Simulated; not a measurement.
WS2:
```cif
data_S2W
_chemical_formula_sum 'W1 S2'
_space_group_name_H-M_alt 'P 1'
_space_group_IT_number 1
_cell_length_a 3.15394
_cell_length_b 3.15394
_cell_length_c 6.70173
_cell_angle_alpha 90.000
_cell_angle_beta 90.000
_cell_angle_gamma 120.000
loop_
_space_group_symop_operation_xyz
  'x, y, z'
loop_
_atom_site_label
_atom_site_type_symbol
_atom_site_fract_x
_atom_site_fract_y
_atom_site_fract_z
_atom_site_occupancy
W1 W 0.00000 0.00000 0.00000 1
S1 S 0.33333 0.66667 0.76482 1
S2 S 0.33333 0.66667 0.23518 1
```

Relaxed with PBE+D3(BJ).

Decompose the optical modes at the zone centre into irreducible representations, and say which are infrared and Raman allowed.

Point group -6m2: Γ_opt = A1' + A2'' + E' + E''. Infrared: A2'', E'. Raman: A1', E', E''.

Assign frequencies (DFPT, plane-wave PAW PBE+D3(BJ); without the LO–TO term).

E'' 290, E' 351, A1' 418, A2'' 432 cm⁻¹.

Space group P-6m2. The workflow started from a Materials Project entry (that database holds measured and hypothetical structures alike); the Crystallography Open Database copy checked does not list it. It is not the phase usual at ambient conditions (space group No. 194). The cell keeps a stress of up to 0.3 GPa. The PBE+D3(BJ) relaxation kept the symmetry of its start. At this level the phase is mechanically unstable. No spin polarisation was allowed. Spin–orbit coupling is left out wherever it is not named.

Potentials: the later of the program's two PAW sets.
